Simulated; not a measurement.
CsCl (rock salt, Fm-3m) at seven volumes, plane-wave PAW LDA, scaled uniformly. One row is withheld.

```json
[
 {"V (Å³/atom)": "34.775", "P (GPa)": "2.34"},
 {"V (Å³/atom)": "35.922", "P (GPa)": "1.41"},
 {"V (Å³/atom)": "37.068", "P (GPa)": "0.64"},
 {"V (Å³/atom)": "38.214", "P (GPa)": "0.00"},
 {"V (Å³/atom)": "39.361", "P (GPa)": "-0.53"},
 {"V (Å³/atom)": "40.507", "P (GPa)": "-0.97"},
 {"V (Å³/atom)": "41.654", "P (GPa)": "?"}
]
```

Fit the shown pressures and predict the withheld one.

Third-order Birch–Murnaghan: P = (3/2)B₀(x^(7/2) − x^(5/2))[1 + (3/4)(B′ − 4)(x − 1)] with x = (V₀/V)^(2/3). Least squares on the six rows gives V₀ = 38.215 Å³/atom, B₀ = 19.39 GPa, B′ = 5.22. At V = 41.654, x = 0.9442 and P = -1.33 GPa. The run itself gave -1.33 GPa.

The workflow started from a Materials Project entry (that database holds measured and hypothetical structures alike); the Crystallography Open Database files this formula in space group No. 225, but the cells were not matched. It is not the phase usual at ambient conditions (space group No. 221). Symmetry was held in the LDA relaxation; its stability against distortions is not shown here. Scalar-relativistic: spin–orbit coupling is off unless named, which matters more the heavier the elements.

Potentials: the earlier of the program's two PAW sets. The files were generated under PBE; for other functionals the program regenerates the frozen cores, and for LDA and PBEsol the local potential too.
